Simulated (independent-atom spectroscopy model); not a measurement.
Simulated ion backscattering from a thin film (Rutherford cross sections with L'Ecuyer screening, mean atomic weights, no energy loss or resonances); ideal resolution, and atoms about as light as the ion give no peak. Conditions: 3 MeV ⁷Li ions, scattering angle 160°.

Question: Which composition gives this spectrum?

```
energy (keV)  relative intensity
        1265                13.6
        1484                 9.9
        2473               100.0
```

In this model the signal per atom, relative to the largest, is 0.0680 for the peak at 1265, 0.0988 for the peak at 1484, 1.00 for the peak at 2473.

A. K₂Pr₃S₂
B. KPrS₂
C. K₂Pr₃S₄
D. K₂PrS

Answer: B. Assignments: 1265 S, 1484 K, 2473 Pr. Intensity over signal per atom gives S 13.6/0.0680 ≈ 200, K 9.9/0.0988 ≈ 100, Pr 100.0/1.00 ≈ 100, in the ratio 2 : 1 : 1.
